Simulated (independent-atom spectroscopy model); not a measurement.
Calculated: angle-resolved photoelectron peak ratio of a uniform film on a substrate, with effective attenuation lengths from TPP-2M inelastic mean free paths (nominal band gaps) corrected for elastic scattering by the single-scattering albedo, Dirac-Hartree-Slater cross sections, magic-angle geometry in the dipole approximation. Angles are from the surface normal. Film Nb₂O₅ (4.26 g/cm³) on Si (2.33 g/cm³), photon energy 1253.6 eV, peaks O 1s (film) and Si 2s (substrate).

Attenuation lengths: 1.36 nm for the film peak in the film, 1.93 nm for the substrate peak in the film and 2.33 nm in the substrate.

Problem. The model is R = R∞·[1 − exp(−d/(L_f cos θ))]/exp(−d/(L_s cos θ)), with L_f and L_s the lengths of the film and substrate peaks in the film, and R∞ = 1.862 the ratio of the two bulk signals. How thick is the film?

```csv
emission angle (°),film/substrate ratio
0,0.584
10,0.594
20,0.625
30,0.682
40,0.779
45,0.850
50,0.945
55,1.07
```

Solution. d = 0.40 nm. At normal emission 1 − exp(−d/L_f) = 0.255 and exp(−d/L_s) = 0.813, which gives R ≈ 0.584.
